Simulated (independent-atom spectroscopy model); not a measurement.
Calculated thin-foil intensities (RBEB ionisation, xraylib yields and rates) for an ideal detector. Only a fixed set of main lines is modelled (Kα, Kβ; from Sc Lℓ, Lη, Lα, Lβ1-4,6,15, Lγ1-3; from Gd Mα and Mβ, which are rough), and Siegbahn partners within 80 eV are merged at their weighted mean. Lines under 0.5 % are left out. Conditions: 60 keV beam, spectrum up to 40 keV.

Task: Every element of the compound shows at least one peak. Which elements are present, and in what ratio?

```
energy (keV)  relative intensity
       0.392                28.0
       1.645               100.0
       1.699                29.5
       2.622                53.2
       2.816                 4.3
       6.960                 1.9
       7.893                41.5
       8.905                 3.2
       9.023                17.1
       9.163                 4.1
       9.346                 7.2
      10.516                 3.1
      10.866                 1.8
```

In this model the signal per atom, relative to the largest, is 0.280 for the peak at 0.392, 1.00 for the peak at 1.645, 0.532 for the peak at 2.622.

Result: HfNCl. Assignments: 0.392 N Kα1,2, 1.645 Hf Mα1,2, 1.699 Hf Mβ, 2.622 Cl Kα1,2, 2.816 Cl Kβ1,3, 6.960 Hf Lℓ, 7.893 Hf Lα1,2, 8.905 Hf Lβ4, 9.023 Hf Lβ1, 9.163 Hf Lβ3, 9.346 Hf Lβ2,15, 10.516 Hf Lγ1, 10.866 Hf Lγ2,3. Intensity over signal per atom gives N 28.0/0.280 ≈ 100, Hf 100.0/1.00 ≈ 100, Cl 53.2/0.532 ≈ 100, in the ratio 1 : 1 : 1.
